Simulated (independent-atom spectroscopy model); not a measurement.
Angle-resolved photoemission from 0.81 nm Ru on SrTiO₃

Calculated: angle-resolved photoelectron peak ratio of a uniform film on a substrate, with effective attenuation lengths from TPP-2M inelastic mean free paths (nominal band gaps) corrected for elastic scattering by the single-scattering albedo, Dirac-Hartree-Slater cross sections, magic-angle geometry in the dipole approximation. Angles are from the surface normal. Film Ru (12.07 g/cm³) on SrTiO₃ (5.12 g/cm³), photon energy 9251.7 eV, peaks Ru 2p3/2 (film) and Ti 1s (substrate).

Attenuation lengths: 5.57 nm for the film peak in the film, 3.87 nm for the substrate peak in the film and 5.83 nm in the substrate.

The ratio is R = R∞·[1 − exp(−d/(L_f cos θ))]/exp(−d/(L_s cos θ)), with L_f and L_s the first two lengths and R∞ = 2.836 the ratio of the bulk signals, which holds the third.

```csv
emission angle (°),film/substrate ratio
0,0.473
10,0.482
20,0.508
30,0.559
40,0.645
45,0.709
50,0.796
55,0.915
```
